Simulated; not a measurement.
## Hf$_{3}$As$_{4}$S$_{2}$: settings compared

Launch command:

```bash
dft run input.yaml --threads 1 --pin off --max-ram 2560MiB --backend cpu --events-out ev --progress --plain --runs-dir out
```

The input file (plane waves):

```yaml
crystal:
  lattice:
    - [0.0, 4.084221, 0.0]
    - [4.084221, 0.0, 0.0]
    - [2.04211, 2.04211, -10.004276]
  atoms:
    - { symbol: As, position: [0.9201, 0.4201, 0.1598] }
    - { symbol: As, position: [0.4201, 0.9201, 0.1598] }
    - { symbol: As, position: [0.0799, 0.5799, 0.8402] }
    - { symbol: As, position: [0.5799, 0.0799, 0.8402] }
    - { symbol: S, position: [0.1913, 0.1913, 0.6174] }
    - { symbol: S, position: [0.8087, 0.8087, 0.3826] }
    - { symbol: Hf, position: [0.0, 0.0, 0.0] }
    - { symbol: Hf, position: [0.34054, 0.34054, 0.31892] }
    - { symbol: Hf, position: [0.65946, 0.65946, 0.68108] }
  symmetry: { tolerance: 0.0003 }
kpoints:
  mp_grid: { grid: [5, 5, 5], shift: [0, 0, 0] }
magnetization:
  spin_polarized: false
scf:
  occupations: { method: fermi_dirac }
hamiltonian:
  pseudopotentials: { kind: paw }
  xc: r2scan
basis:
  ecutwfc: 500
output:
  forces: true
  stress: true
  eigenvalues: true
  write_density: true
  write_potential: true
  elf: true
  volumetric_format: npy
```

Origin of the cell: a known structure type with other elements, at an estimated volume, so it need not be a known compound.

The smearing width isn't typed, so it takes its default of 0.1 eV.

Output of this run (shortened):

```
SCF iter   1: F=—  HF=-68472.224831 eV  Δρ=9.05e-3  dr2=1.46e-1  dr2_τ=1.30e-1  defer=11
SCF iter   2: F=—  HF=-68472.567214 eV  Δρ=7.18e-3  dr2=9.31e-2  dr2_τ=9.25e-3  defer=43
SCF iter   3: F=—  HF=-68472.448470 eV  Δρ=2.57e-3  dr2=1.02e-2  dr2_τ=2.41e-3  defer=43
SCF iter   4: F=—  HF=-68472.443469 eV  Δρ=9.03e-4  dr2=2.74e-3  dr2_τ=1.40e-4  defer=43
SCF iter   5: F=—  HF=-68472.442696 eV  Δρ=3.41e-4  dr2=2.34e-4  dr2_τ=2.74e-5  defer=43
SCF iter   6: F=—  HF=-68472.442710 eV  Δρ=1.43e-4  dr2=6.68e-5  dr2_τ=2.98e-6  defer=43
SCF iter   7: F=—  HF=-68472.442584 eV  Δρ=4.76e-5  dr2=3.51e-6  dr2_τ=3.85e-7  defer=43
SCF iter   8: F=—  HF=-68472.442585 eV  Δρ=1.76e-5  dr2=1.01e-6  dr2_τ=3.61e-8  defer=43
SCF iter   9: F=-68472.442585 eV  HF=-68472.442585 eV  Δρ=7.39e-6  dr2=8.13e-8  dr2_τ=5.32e-9
SCF 1 converged in 9 iterations: F = -68472.442585 eV  dr2 = 8.13e-8
SCF converged after 9 iterations
Free energy (F): -68472.442585 eV
Harris-Foulkes:  -68472.442585 eV  (|F-HF|=4.23e-8)
Internal energy: -68472.329572 eV  (E = F + TS)
E sigma→0 (E₀):  -68472.386078 eV
Entropy (-TS):   -0.113013 eV (-12.557 meV/atom)
Fermi energy:    15.520067 eV
--- Per-component energies (eV) ---
  E_band       = -893.665171
  E_kinetic    = 1924.206247
  E_local      = -27657.591972  (includes V_loc(G=0)·N_el)
  E_nonlocal   = -6369.840799
  E_hartree    = 13711.263662
  E_xc         = -1342.617036
  E_vxc        = -1423.782871  (∫ρ·V_xc dr)
  E_paw        = -29463.100618  (= ΣΔE_a)
  E_vpaw       = 5140.466378  (= ΣTr[D̂ρ^β])
  E_aug_tail   = -0.000029  (compensation charges beyond the density's cutoff)
  E_vtau       = 70.329254  (kinetic-family band-sum trace: ∫τ·v_τ [+ j·A + Jᵃ·Aᵃ] dr)
  E_ewald      = -19269.564427
  E_core_change = -5.084599  (= ΣΔE_core)
  E_smearing   = -0.113013  (= −TS)
  Σ components = -68472.442585   (vs F -68472.442585, Δ=0.00e0)
--- Forces (eV/Å), atoms counted from 1 ---
  atom   1  As    -0.000000    -0.000000    -0.143864
[… 3 lines left out …]
  atom   5  S      0.000000     0.000000     2.996354
  atom   6  S     -0.000000    -0.000000    -2.996354
  atom   7  Hf     0.000000     0.000000     0.000000
  atom   8  Hf    -0.000000    -0.000000    -4.549286
  atom   9  Hf     0.000000     0.000000     4.549286
  max |Σ_I F_I| component: 0.0 eV/Å
--- Stress (GPa, compression-positive) ---
        9.210219       0.000000       0.000001
        0.000000       9.210219       0.000001
        0.000001       0.000001      30.635332
  P = ⅓ Tr σ = 16.3519 GPa (163.519 kbar)
```

The same input was run again with these changes:

1. `scf.occupations.method` fermi_dirac → gaussian; `scf.occupations.width` default → 0.025
2. `scf.eigensolver.kind` default → davidson; `hamiltonian.xc` r2scan → rpbe
3. `output.eigenvalues` misspelt as eigenvalue; `scf.max_iter` default → 75

```csv
run,end,SCF iterations,P (GPa),max force component (eV/Å),moment (μB),ΔE(σ→0) (meV/atom)
base,converged,9,16.35,4.549,–,0
1,converged,11,16.15,4.583,–,0.94
2,converged,8,20.15,4.791,–,–
3,input refused,0,–,–,–,–
```

Energies are compared only where functional, datasets, charge and starting cell are the same.

Caveats of the base run: no moments, though an odd count or open d shells may carry them; no spin-orbit coupling, though heavy elements are present; the k mesh is coarse if the cell is a metal.

Run 2: forces of this functional can be a tenth off on datasets made under PBE.

Time of the base run: 49 s on 1 thread of Arm Neoverse V2, with other jobs on the host, peak memory 0.9 GiB, from the program's own first density.
